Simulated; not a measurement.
Starting cell, NbN (rock salt):

```yaml
crystal:
  lattice:
    - [0.00000, 2.19001, 2.19001]
    - [2.19001, 0.00000, 2.19001]
    - [2.19001, 2.19001, 0.00000]
  atoms:
    - { symbol: N, position: [0.00000, 0.00000, 0.00000] }
    - { symbol: Nb, position: [0.50000, 0.50000, 0.50000] }
```

In each cell atom 2 (Nb, nearest neighbour N at 2.190 Å; its periodic images, 3.1 Å or more away, move with it) moves by s·(0.577, 0.577, 0.577) (along Cartesian [111]), the rest being held.

All values below come from PBEsol (plane waves to 420 eV, PAW, scalar-relativistic). k mesh 15×15×15 (Γ-centred), Fermi-Dirac smearing 0.05 eV. The energy includes the smearing's −TS. With partly filled bands, energies and forces of such displacements shift with the k mesh and the smearing. NbN is run without spin polarisation. NbN was relaxed with its symmetry unable to fall. The PAW data are the program's earlier set. This is a high-temperature form of NbN. ΔE is measured from the undisplaced structure. The last digit holds for this mesh only.

| s (Å) | ΔE (meV/cell) |
|---|---|
| -0.440 | 857.5 |
| -0.352 | 550.6 |
| -0.264 | 304.4 |
| -0.176 | 126.7 |
| -0.088 | 29.5 |
| 0.000 | 0.0 |
| 0.088 | 29.5 |
| 0.176 | 126.7 |
| 0.264 | 304.4 |
| 0.352 | 550.6 |
| 0.440 | 857.5 |

Task: What force constant k = d²E/ds² at s = 0 does the table give?

Result: 7.4 eV/Å². It is the second difference of the nearest points, corrected with the next pair.

Task: With k = 7.46 eV/Å² from the forces, is the well harmonic out to s = 0.440 Å?

Result: ½ks² = 722 meV/cell against the computed 857 meV/cell, so the well is stiffer than harmonic there.

(A displaced cell: forces are minus the slopes of the energy, force constants its curvatures, and phonons follow from these.)
